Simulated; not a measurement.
Computed properties of NaCl

NaCl:
```xyz
2
Lattice="3.4821 0.0000 0.0000 0.0000 3.4821 0.0000 0.0000 0.0000 3.4821" Properties=species:S:1:pos:R:3 pbc="T T T"
Na     0.0000     0.0000     0.0000
Cl     1.7410     1.7410     1.7410
```

Space group Pm-3m (No. 221), CsCl type; conventional cell a = 3.482 Å, b = 3.482 Å, c = 3.482 Å, α = 90.00°, β = 90.00°, γ = 90.00°.

Method: HSE06 in a plane-wave PAW code. Geometry: relaxed at this level of theory. Other levels are named where they apply.

**Cell and energy**

| Item | Result |
|---|---|
| Volume per atom | 21.11 Å³ |
| Density | 2.30 g/cm³ |

**Electronic structure**

| Item | Result |
|---|---|
| Band gap | 5.36 eV (indirect) |
| Valence-band maximum | at M |
| Conduction-band minimum | at Γ |
| Smallest direct gap on the standard path | 5.90 eV |

**Mechanics**

| Quantity | Value |
|---|---|
| Bulk modulus (Birch–Murnaghan fit) | 27.1 GPa |
| Pressure derivative B′ | 4.7 |

**Charges**

| Property | Result |
|---|---|
| Bader charges | Na +0.89, Cl -0.89 e |

This is a known high-pressure phase of the composition, computed here at zero pressure and temperature. The cell was relaxed with HSE06 under the symmetry of its start; whether a distortion lowers the energy is not shown. The hybrid was solved on a coarse mesh, the path and, where they were found, the r²SCAN edge points; its band edges are the extreme levels among these.

Potentials: the later of the program's two PAW sets.
